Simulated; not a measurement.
CaTiO₃:
```
CaTiO3
1.0
    3.80358     0.00000     0.00000
    0.00000     3.80358     0.00000
    0.00000     0.00000     3.80358
Ca Ti O
1 1 3
Direct
  0.50000   0.50000   0.50000
  0.00000   0.00000   0.00000
  0.00000   0.00000   0.50000
  0.00000   0.50000   0.00000
  0.50000   0.00000   0.00000
```

Relaxed with LDA.

Q: Decompose the optical modes at the zone centre into irreducible representations, and say which are infrared and Raman allowed.

A: Point group m-3m: Γ_opt = 3T1u + T2u. Infrared: T1u. Raman: none.

Q: Assign frequencies (DFPT, LDA in a plane-wave PAW code; without the LO–TO term).

A: T1u 148i, T2u 132, T1u 184, T1u 614 cm⁻¹.

Space group Pm-3m (cubic perovskite). The workflow started from an entry of the Crystallography Open Database (COD), which files this formula under 5 space groups. Whether it is the stable phase at ambient conditions was not checked. The LDA relaxation kept the symmetry of its start. At this level the phase is dynamically unstable (imaginary phonons). No spin polarisation was allowed.

Potentials: the later of the program's two PAW sets.
